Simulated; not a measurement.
## Bi2Se3: field gradients at two levels of theory

Cell: a COD entry whose atoms were relaxed with PBE, the cell held.

```
Bi Se
1.0
     2.07150    1.19598    9.54533
    -2.07150    1.19598    9.54533
     0.00000   -2.39196    9.54533
Bi Se
2 3
Direct
  0.40061 0.40061 0.40061
  0.59939 0.59939 0.59939
  0.00000 0.00000 0.00000
  0.21115 0.21115 0.21115
  0.78885 0.78885 0.78885
```

Atoms are numbered from 1 in the order listed; like atoms form one site, named after its first atom.

First run. All values are calculated (DFT, PBE, plane waves and PAW, scalar-relativistic, 420 eV cutoff, Γ-centred 9×9×9 k-points, Fermi–Dirac smearing 0.02 eV), not measured.

```json
{"site": "Bi", "atom": "1", "V_zz (10²¹ V/m²)": "0.67", "η": "0.00"}
{"site": "Se3", "atom": "3", "V_zz (10²¹ V/m²)": "7.30", "η": "0.00"}
{"site": "Se4", "atom": "4", "V_zz (10²¹ V/m²)": "-1.25", "η": "0.00"}
```

Second run. The same atoms and settings, except that the functional is r2SCAN and the cutoff is 500 eV.

(1) What does the second run give?

Answers

(1) 

| site | atom | V_zz | η | change of V_zz |
| --- | --- | --- | --- | --- |
| Bi | 1 | 1.31 | 0.00 | +0.64 |
| Se3 | 3 | 7.32 | 0.00 | +0.02 |
| Se4 | 4 | -2.02 | 0.00 | -0.77 |

The largest change of V_zz is on Se4, from -1.25 to -2.02. In per cent, |V_zz| changes by +96 on Bi, 0 to +61 on Se (all sites that start above 0.5).

Spin–orbit coupling is left out, which by the program's warning shifts gradients at and beside heavy atoms such as Bi by some per cent, and by up to a factor of two.
For the first run: With a gap of 0.2 eV on this mesh, small gradients can still move by 0.1 × 10²¹ V/m² or more as the k-mesh gets denser.
For the second run: With a gap of 0.5 eV on this mesh, the gradients can still move by some per cent as the k-mesh gets denser.

Run times: of two timed runs behind this (inputs of 5 atoms), the shorter needed 43 s of wall time and the longer 44 s, on 4 threads of Arm Neoverse N1. Launch command: `dft run input.yaml --threads 4 --pin off --max-ram 8192MiB --backend cpu --events-out ev --progress --plain --runs-dir out`. The hosts were shared, and the program was a development build.
